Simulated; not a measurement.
An input:

Input:
```yaml
crystal:
  lattice:
    - [2.4557706963, 0.0, 0.0]
    - [-1.2278853481, 2.1267598088, 0.0]
    - [0.0, 0.0, 7.0785890331]
  atoms:
    - { symbol: C, position: [0.0, 0.0, 0.25] }
    - { symbol: C, position: [0.0, 0.0, 0.75] }
    - { symbol: C, position: [0.3333333333, 0.6666666667, 0.25] }
    - { symbol: C, position: [0.6666666667, 0.3333333333, 0.75] }
kpoints:
  mp_grid: { grid: [19, 19, 6] }
  band_path:
    path:
      - [[0.0, 0.0, 0.0], [0.5, 0.0, 0.0], [0.3333333333, 0.3333333333, 0.0], [0.0, 0.0, 0.0], [0.0, 0.0, 0.5], [0.5, 0.0, 0.5], [0.3333333333, 0.3333333333, 0.5], [0.0, 0.0, 0.5]]  # Γ-M-K-Γ-A-L-H-A
      - [[0.5, 0.0, 0.5], [0.5, 0.0, 0.0]]  # L-M
      - [[0.3333333333, 0.3333333333, 0.5], [0.3333333333, 0.3333333333, 0.0]]  # H-K
    npoints: 12
hamiltonian:
  xc: r2scan
  pseudopotentials: { kind: paw }
scf:
  n_extra_bands: 8
  convergence: { dr2_threshold: 0.0000000001 }
  occupations: { method: gaussian, width: 0.05 }
checkpoint: { write: metal.run }
output:
  forces: true
  stress: true
  eigenvalues: true
  cutoff_correction: 700 eV
  dos:
    e_range: [-15.0, 12.0]
    de: 0.05
    nscf_kmesh: { grid: [29, 29, 9] }
    projected: { site_lists: { cell: [C] } }
```

Q: How many symmetry operations and irreducible k-points will the run report?

A: 24 operations, 160 of 2166 k-points.

Q: With a cutoff of 500 eV, how many plane waves at Γ?

A: 955.

It took about 45 core-seconds (a rough figure) on shared server cores.

Space group P6_3/mmc (graphite). Symmetry was held in the r²SCAN relaxation. A crystal of weakly bound layers computed without a dispersion correction: the cell and the soft elastic constants depend strongly on that.

Potentials: the later of the program's two PAW sets.

The program is a plane-wave DFT code.
